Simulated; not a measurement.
In DFT-r²SCAN with PAW potentials, PbS in the nearly rock salt structure (R3m) relaxes to a = 4.224 Å, c = 10.349 Å. Pb has 6 nearest neighbours from 2.98 Å (octahedral); S has 6 nearest neighbours from 2.98 Å (octahedral). Its formation energy from the elements is -0.66 eV/atom, with no fitted shifts.

The Kohn–Sham gap is 0.69 eV (smallest direct gap 0.69 eV). The band edges lie at T and L, which are equivalent in ideal rock salt, so the gap is in effect direct at the L points of the cubic zone. The electron mass is 0.17, 0.17, 0.18 mₑ (principal values). The hole mass is 0.13, 0.13, 0.23 mₑ (principal values).

The elastic constants give a bulk modulus of 57.9 GPa. The relaxed-ion elastic constants in GPa are C11 = 98.6, C12 = 30.9, C13 = 44.1, C14 = -18.7, C33 = 85.3, C44 = 47.1. The elastic constants imply a Debye temperature near 231 K.

The cell lies within 0.08 Å of space group Fm-3m (rock salt), so the lower symmetry may be a remainder of the relaxation. The cell was relaxed with r²SCAN under the symmetry of its start. The references are the lowest solids computed at this level, not always the standard phases. Scalar-relativistic: spin–orbit coupling is off unless named, which matters more the heavier the elements.

Potentials: the later of the program's two PAW sets.
